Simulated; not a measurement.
The relaxed structure here is a generated cell of NiSb: the first start was made by placing the elements on the sites of a structure type, and the end was not matched to a known phase here, so it may be hypothetical.

A relaxed cell of NiSb (I4₁/amd (No. 141)), relaxed on a k-mesh at least as fine as the one used below. Computed with PBE (plane waves to 420 eV, PAW, scalar-relativistic). Γ-centred k-mesh 9×9×6 on the run's cell (coarser than for final values), Fermi–Dirac smearing 0.05 eV.

```yaml
crystal:
  lattice:
    - [-1.90613, 1.90613, 4.87772]
    - [1.90613, -1.90613, 4.87772]
    - [3.81227, 3.81227, -9.75545]
  atoms:
    - { symbol: Ni, position: [0.75000, 0.25000, 0.25000] }
    - { symbol: Ni, position: [0.75000, 0.25000, 0.75000] }
    - { symbol: Ni, position: [0.00000, 0.00000, 0.00000] }
    - { symbol: Ni, position: [0.00000, 0.00000, 0.50000] }
    - { symbol: Sb, position: [0.50000, 0.50000, 0.00000] }
    - { symbol: Sb, position: [0.50000, 0.50000, 0.50000] }
    - { symbol: Sb, position: [0.25000, 0.75000, 0.25000] }
    - { symbol: Sb, position: [0.25000, 0.75000, 0.75000] }
```

Every atom was then displaced, and the forces became (eV/Å):

```tsv
atom	Fx	Fy	Fz
Ni1	0.07	0.05	-0.17
Ni2	0.34	0.32	-0.03
Ni3	-0.33	0.03	-0.14
Ni4	-0.16	0.35	0.19
Sb5	0.10	-0.26	-0.49
Sb6	0.58	-0.10	-0.42
Sb7	-0.52	-0.28	0.55
Sb8	-0.07	-0.10	0.52
```

Question: Which atom was moved farthest relative to the others, and in which direction?

Answer: Ni4, by (-0.02, -0.11, 0.12) Å (0.17 Å, mean shift removed); the next is Sb5 with 0.13 Å. Its force makes an angle of 102° with its move.

All displacements (Å):

| atom | ux | uy | uz |
|---|---|---|---|
| Ni1 | 0.016 | 0.020 | -0.131 |
| Ni2 | -0.086 | -0.098 | -0.065 |
| Ni3 | 0.007 | 0.061 | -0.108 |
| Ni4 | -0.053 | -0.105 | 0.084 |
| Sb5 | -0.125 | 0.055 | 0.041 |
| Sb6 | -0.097 | 0.049 | 0.030 |
| Sb7 | 0.029 | 0.021 | -0.052 |
| Sb8 | 0.024 | 0.069 | -0.078 |

The undisplaced cell is probably no minimum: from this displacement the run went on to P-1 (No. 2), 0.26 eV/atom below it.

No spin polarisation in the result: the starting moments vanished. A magnetic state may lie lower.
